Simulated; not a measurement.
Input:

Input:
```yaml
crystal:
  lattice:
    - [3.7771934321, 0.0, 0.0]
    - [0.0, 3.7771934321, 0.0]
    - [0.0, 0.0, 6.8215086301]
  atoms:
    - { symbol: Y, position: [0.0, 0.5, 0.2269783851] }
    - { symbol: Y, position: [0.5, 0.0, 0.7730216149] }
    - { symbol: S, position: [0.0, 0.5, 0.6456793468] }
    - { symbol: S, position: [0.5, 0.0, 0.3543206532] }
    - { symbol: F, position: [0.0, 0.0, 0.0] }
    - { symbol: F, position: [0.5, 0.5, 0.0] }
kpoints:
  mp_grid: { grid: [7, 7, 4] }
  band_path:
    path:
      - [[0.0, 0.0, 0.0], [0.0, 0.5, 0.0], [0.5, 0.5, 0.0], [0.0, 0.0, 0.0], [0.0, 0.0, 0.5], [0.0, 0.5, 0.5], [0.5, 0.5, 0.5], [0.0, 0.0, 0.5]]  # Γ-X-M-Γ-Z-R-A-Z
      - [[0.0, 0.5, 0.0], [0.0, 0.5, 0.5]]  # X-R
      - [[0.5, 0.5, 0.0], [0.5, 0.5, 0.5]]  # M-A
      - [VBM, CBM]
    npoints: 12
hamiltonian:
  xc: r2scan
  pseudopotentials: { paw: { folder: ./paw }, kind: paw }
scf:
  n_extra_bands: 12
  convergence: { dr2_threshold: 0.0000000001 }
  occupations: { method: fixed }
checkpoint: { write: static.run }
output:
  forces: true
  stress: true
  eigenvalues: true
  cutoff_correction: 700 eV
  dos:
    e_range: [-15.0, 12.0]
    de: 0.05
    nscf_kmesh: { grid: [11, 11, 6] }
    projected: { site_lists: { cell: [F, S, Y] } }
```

Output (shortened):

```
Pseudopotential: Y, paw, valence charge 11
Pseudopotential: S, paw, valence charge 6
Pseudopotential: F, paw, valence charge 7
Functional definition: r2SCAN
Crystal: 6 atoms, lattice volume = 97.324 Å³
Basis set: ecut = 500 eV, 2449 PW (Γ), exchange–correlation on 120×120×200 points (64 copies of the dense FFT grid, shifted against one another)
Bands: 36, of which v1, the nominal top of the filled ones, is band 24 counted from 1 (23 counted from 0)
Symmetry: 16 space group operations
Space group: P4/nmm (ITA 129), of the structure as read, at distance tolerance 4.6e-5 Å
k-points: 30 of 196
SCF iter   1: F=—  HF=-11182.672903 eV  |F-HF|=—  |Δ(HF+E_count)|=         —  Δρ=2.97e-1  dr2=1.42e2  dr2_τ=2.52e0  ethr=3.10e-3  ⟨swp⟩=5.0  Hψ=4275  notcnv=0  defer=276
WARN: iter 1: σ=0 fill of 24 bands saw a band overlap (occupied 12.6348 eV > unoccupied 11.8417 eV) — on an unconverged iterate often a transient of an (band_overlap_at_count)
preconditioner: auto → Resta (q_TF=auto, 2.425 Å⁻¹)
SCF iter   2: F=—  HF=-11169.116557 eV  |F-HF|=—  |Δ(HF+E_count)|=    1.36e1  Δρ=1.74e-1  dr2=1.67e1  dr2_τ=3.08e0  ethr=3.10e-3  ⟨swp⟩=4.0  Hψ=3492  notcnv=0  defer=213
SCF iter   3: F=—  HF=-11165.306030 eV  |F-HF|=—  |Δ(HF+E_count)|=    3.81e0  Δρ=5.51e-2  dr2=2.63e0  dr2_τ=1.26e-1  ethr=3.10e-3  ⟨swp⟩=2.6  Hψ=2250  notcnv=0  defer=223
SCF iter   4: F=—  HF=-11165.108170 eV  |F-HF|=—  |Δ(HF+E_count)|=   1.98e-1  Δρ=1.98e-2  dr2=5.16e-1  dr2_τ=3.00e-2  ethr=3.10e-3  ⟨swp⟩=2.0  Hψ=2175  notcnv=0  defer=205
SCF iter   5: F=—  HF=-11164.985056 eV  |F-HF|=—  |Δ(HF+E_count)|=   1.23e-1  Δρ=4.84e-3  dr2=5.57e-2  dr2_τ=1.42e-3  ethr=1.08e-3  ⟨swp⟩=2.3  Hψ=1364  notcnv=0  defer=296
SCF iter   6: F=—  HF=-11164.972127 eV  |F-HF|=—  |Δ(HF+E_count)|=   1.29e-2  Δρ=2.61e-3  dr2=1.07e-2  dr2_τ=3.07e-4  ethr=1.16e-4  ⟨swp⟩=2.6  Hψ=1407  notcnv=0  defer=300
SCF iter   7: F=—  HF=-11164.969286 eV  |F-HF|=—  |Δ(HF+E_count)|=   2.84e-3  Δρ=5.04e-4  dr2=4.42e-4  dr2_τ=1.35e-5  ethr=2.22e-5  ⟨swp⟩=2.5  Hψ=1366  notcnv=0  defer=300
SCF iter   8: F=—  HF=-11164.969185 eV  |F-HF|=—  |Δ(HF+E_count)|=   1.01e-4  Δρ=1.90e-4  dr2=5.23e-5  dr2_τ=1.57e-6  ethr=9.20e-7  ⟨swp⟩=2.3  Hψ=1431  notcnv=0  defer=300
SCF iter  12: F=-11164.969170 eV  HF=-11164.969170 eV  |F-HF|=1.46e-11  |Δ(HF+E_count)|=  1.27e-11  Δρ=1.82e-7  dr2=2.76e-11  dr2_τ=2.70e-12  ethr=1.00e-12  ⟨swp⟩=13.5  Hψ=6773  notcnv=0
SCF 1 converged in 12 iterations: F = -11164.969170 eV  dr2 = 2.76e-11
NSCF: frozen V_eff on 40 k-points
NSCF: frozen V_eff on 40 k-points
NSCF: frozen V_eff on 40 k-points
NSCF: frozen V_eff on 23 k-points
NSCF: frozen V_eff on 16 k-points
NSCF: frozen V_eff on 5 k-points
NSCF: frozen V_eff on 5 k-points
NSCF: frozen V_eff on 5 k-points
NSCF: frozen V_eff on 5 k-points
NSCF: frozen V_eff on 124 k-points
NSCF: frozen V_eff on 84 k-points
SCF converged after 12 iterations
Free energy (F): -11164.969170 eV
Harris-Foulkes:  -11164.969170 eV  (|F-HF|=1.46e-11)
Internal energy: -11164.969170 eV  (E = F + TS)
E sigma→0 (E₀):  -11164.969170 eV
Estimated correction to a cutoff of 700 eV: -0.016523 eV
Fermi energy:    9.404452 eV
--- Per-component energies (eV) ---
  E_band       = -233.744414
  E_kinetic    = 1245.366831
  E_local      = -2550.842139  (includes V_loc(G=0)·N_el)
  E_nonlocal   = 291.595094
  E_hartree    = 919.818024
  E_xc         = -675.236596
  E_vxc        = -870.377395  (∫ρ·V_xc dr)
  E_paw        = -7311.426796  (= ΣΔE_a)
  E_vpaw       = -238.589118  (= ΣTr[D̂ρ^β])
  E_aug_tail   = 0.000568  (compensation charges beyond the density's cutoff)
  E_vtau       = 49.465881  (kinetic-family band-sum trace: ∫τ·v_τ [+ j·A + Jᵃ·Aᵃ] dr)
  E_ewald      = -3083.653934
  E_core_change = -0.590222  (= ΣΔE_core)
  E_smearing   =  0.000000  (= −TS)
  E_closure    = 0.000000  (closes the sum)
  Σ components = -11164.969170   (vs F -11164.969170, Δ=0.00e0)
  [band-id]    e_kinetic+e_local+e_nonlocal+2·e_hartree+e_vxc+e_vpaw+e_augmentation_tail+e_vtau = -233.744231   (vs E_band -233.744414, Δ=1.82e-4)
--- Forces (eV/Å), atoms counted from 1 ---
  atom   1  Y      0.00000000     0.00000000     0.00006095
  atom   2  Y      0.00000000     0.00000000    -0.00006095
  atom   3  S      0.00000000     0.00000000    -0.00025484
  atom   4  S      0.00000000     0.00000000     0.00025484
  atom   5  F      0.00000000     0.00000000     0.00000000
  atom   6  F      0.00000000     0.00000000     0.00000000
  max |Σ_I F_I| component: 0.00e0 eV/Å
--- Stress (GPa, compression-positive) ---
        0.003261       0.000000       0.000000
        0.000000       0.003261       0.000000
        0.000000       0.000000      -0.005344
  P = ⅓ Tr σ = 0.0004 GPa (0.004 kbar)
--- Band table (eV; the first three rows and the last of 30) ---
  k-point 0: bands = ["-33.9580", "-33.9404", "-16.5434", "-15.5819", "-13.2194", "-13.2061", "-13.2061", "-13.1586", "-13.1586", "-12.8427", "-3.1033", "-2.1648", "2.8131", "2.8131", "3.2672", "3.3987", "4.5932", "4.5932", "6.4354", "7.7260", "7.7260", …
  k-point 1: bands = ["-33.9570", "-33.9413", "-16.5423", "-15.5819", "-13.2541", "-13.2026", "-13.2026", "-13.1621", "-13.1621", "-12.8064", "-3.1618", "-2.0806", "2.8145", "2.8145", "3.1570", "3.3953", "4.5827", "4.5827", "6.6345", "7.7695", "7.7695", …
  k-point 2: bands = ["-33.9559", "-33.9425", "-16.5412", "-15.5820", "-13.2839", "-13.1985", "-13.1985", "-13.1663", "-13.1663", "-12.7750", "-3.2131", "-2.0027", "2.8159", "2.8159", "3.0506", "3.3919", "4.5723", "4.5723", "6.8841", "7.8149", "7.8149", …
  k-point 29: bands = ["-33.9226", "-33.9219", "-16.2372", "-16.1926", "-13.3588", "-13.3493", "-13.2590", "-13.2540", "-12.9175", "-12.8960", "-2.2127", "-2.1568", "2.4054", "2.5212", "3.5358", "3.5566", "4.7021", "4.7975", "5.9042", "5.9116", "7.8505", …
```

Cost: about 120 core-seconds (a rough figure) on shared cores.

The first step of the workflow began from a Materials Project structure, measured or hypothetical; the Crystallography Open Database copy checked does not list it. COD files the formula under space group No. 194, so this cell is another polymorph or a model. Its standing as an ambient phase is unchecked. Symmetry was held in the r²SCAN relaxation; its stability against distortions is not shown here. No spin polarisation was allowed. Spin–orbit coupling is left out wherever it is not named.

Potentials: the earlier of the program's two PAW sets. The files were generated under PBE; for other functionals the program regenerates the frozen cores, and for LDA and PBEsol the local potential too.

The program is a plane-wave DFT code.
